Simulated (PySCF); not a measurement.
A molecule has these computed properties:

| Item | Result |
|---|---|
| orbital gap (r2SCAN/def2-TZVPD, PySCF; gas phase, geometry r2SCAN-D4/def2-SVP) | 5.59 eV |
| highest occupied level (r2SCAN/def2-TZVPD, PySCF; gas phase, geometry r2SCAN-D4/def2-SVP) | -17.21 eV |
| highest occupied level (CAM-B3LYP/def2-TZVPD, PySCF; gas phase, geometry r2SCAN-D4/def2-SVP) | -20.10 eV |
| mean static polarisability (CAM-B3LYP/def2-TZVPD, PySCF; gas phase, geometry r2SCAN-D4/def2-SVP) | 35.0 bohr³ |
| highest occupied level (PBE/def2-TZVPD, PySCF; gas phase, geometry r2SCAN-D4/def2-SVP) | -16.76 eV |
| orbital gap (PBE/def2-TZVPD, PySCF; gas phase, geometry r2SCAN-D4/def2-SVP) | 5.19 eV |
| orbital gap (CAM-B3LYP/def2-TZVPD, PySCF; gas phase, geometry r2SCAN-D4/def2-SVP) | 10.26 eV |
| mean static polarisability (PBE/def2-TZVPD, PySCF; gas phase, geometry r2SCAN-D4/def2-SVP) | 36.5 bohr³ |
| mean static polarisability (r2SCAN/def2-TZVPD, PySCF; gas phase, geometry r2SCAN-D4/def2-SVP) | 35.4 bohr³ |

Question: Which substance is it?
A. F3Hf+ (SMILES [F][Hf+]([F])[F])
B. F3MoO+ (SMILES [O]=[Mo+]([F])([F])[F])
C. H6MoO (SMILES [OH][MoH5])
D. H3F3Mo (SMILES [F][MoH3]([F])[F])

Answer: B, F3MoO+ (SMILES [O]=[Mo+]([F])([F])[F]). The others differ: F3Hf+ (SMILES [F][Hf+]([F])[F]) has mean static polarisability 26.4 bohr³ (CAM-B3LYP/def2-TZVPD, PySCF; gas phase, geometry PBE0-D3(BJ)/def2-TZVP) and mean static polarisability 28.8 bohr³ (PBE/def2-TZVPD, PySCF; gas phase, geometry PBE0-D3(BJ)/def2-TZVP); H6MoO (SMILES [OH][MoH5]) has highest occupied level -6.67 eV (PBE/def2-TZVPD, PySCF; gas phase, geometry B3LYP-D3(BJ)/def2-TZVP) and orbital gap 3.27 eV (PBE/def2-TZVPD, PySCF; gas phase, geometry B3LYP-D3(BJ)/def2-TZVP); H3F3Mo (SMILES [F][MoH3]([F])[F]) has highest occupied level -7.37 eV (PBE/def2-TZVPD, PySCF; gas phase, geometry B3LYP-D3(BJ)/def2-SVP) and orbital gap 3.39 eV (PBE/def2-TZVPD, PySCF; gas phase, geometry B3LYP-D3(BJ)/def2-SVP).
